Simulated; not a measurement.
RbSb₄F₁₃ — Rb-87 NMR of the central transition

Cell: a COD entry whose atoms were relaxed with PBE, the cell held.

Space group I4/m (No. 87); a = 9.6350, c = 6.5630 Å.

```
site  Wyckoff  site symmetry       x       y       z
  Rb       2b          4/m..  0.0000  0.0000  0.5000
  Sb       8h            m..  0.2771  0.9937  0.0000
  F6       2a          4/m..  0.0000  0.0000  0.0000
  F7       8h            m..  0.3766  0.9386  0.5000
 F11      16i              1  0.1126  0.7918  0.7780
```

One atom of each set is listed; the run and its k-mesh use a cell of 18 atoms with edges of 7.56, 7.56, 7.56 Å.

Method: Kohn–Sham DFT, r2SCAN, plane waves and PAW, scalar-relativistic, 500 eV cutoff, Γ-centred 5×5×5 k-points, Fermi–Dirac smearing 0.02 eV.

Rb-87 has I = 3/2 and Q = 133.5 mb (Pyykkö 2018); at 9.4 T its Larmor frequency is ν₀ = 131.4 MHz. Only the quadrupole interaction is simulated: positions count from each site's isotropic chemical shift, and J coupling is left out, as are shift anisotropy and dipolar coupling, which fast spinning averages.

Simulated pattern of one Rb site (fast magic-angle spinning, Gaussian broadening 0.5 kHz):

| offset (kHz) | height |
| --- | --- |
| -21.37 | 0 |
| -20.87 | 0 |
| -20.37 | 3 |
| -19.86 | 4 |
| -19.36 | 4 |
| -18.86 | 4 |
| -18.36 | 5 |
| -17.86 | 5 |
| -17.36 | 5 |
| -16.85 | 5 |
| -16.35 | 5 |
| -15.85 | 5 |
| -15.35 | 5 |
| -14.85 | 5 |
| -14.34 | 6 |
| -13.84 | 6 |
| -13.34 | 10 |
| -12.84 | 67 |
| -12.34 | 70 |
| -11.83 | 48 |
| -11.33 | 41 |
| -10.83 | 36 |
| -10.33 | 35 |
| -9.83 | 33 |
| -9.32 | 32 |
| -8.82 | 32 |
| -8.32 | 31 |
| -7.82 | 31 |
| -7.32 | 32 |
| -6.81 | 33 |
| -6.31 | 34 |
| -5.81 | 36 |
| -5.31 | 39 |
| -4.81 | 43 |
| -4.30 | 49 |
| -3.80 | 62 |
| -3.30 | 100 |
| -2.80 | 66 |
| -2.30 | 2 |
| -1.79 | 0 |

Question: Which |C_Q| and η does the pattern imply?

Answer: The pattern spans 17.6 kHz before broadening and its centre of gravity is at -8.20 kHz, which fixes P_Q; the places of the horns and steps fix η. That gives P_Q = 6.56 MHz, |C_Q| = 6.56 MHz and η = 0.00. The sign of C_Q can't be read from the pattern.

An axis of threefold or higher order runs through Rb, so V_zz lies along it and η is zero.

The largest force is 0.8 eV/Å, so the atoms aren't at the calculated equilibrium and relaxing them would move these values. Without spin–orbit coupling (the program notes it for Rb) the gradients can shift by some per cent, and by up to a factor of two, as the program warns. The database positions were far from equilibrium, so the relaxed structure may not be the compound's real one.

The run behind this (18 atoms in its input) needed 57 s of wall time on one thread of Intel Xeon 6975P-C (Granite Rapids), with a peak memory of 1.8 GiB. The command was `dft run input.yaml --threads 1 --pin off --max-ram 3072MiB --backend cpu --events-out ev --progress --plain --runs-dir out`. The host was shared, so the time is rough. The program was a development build.
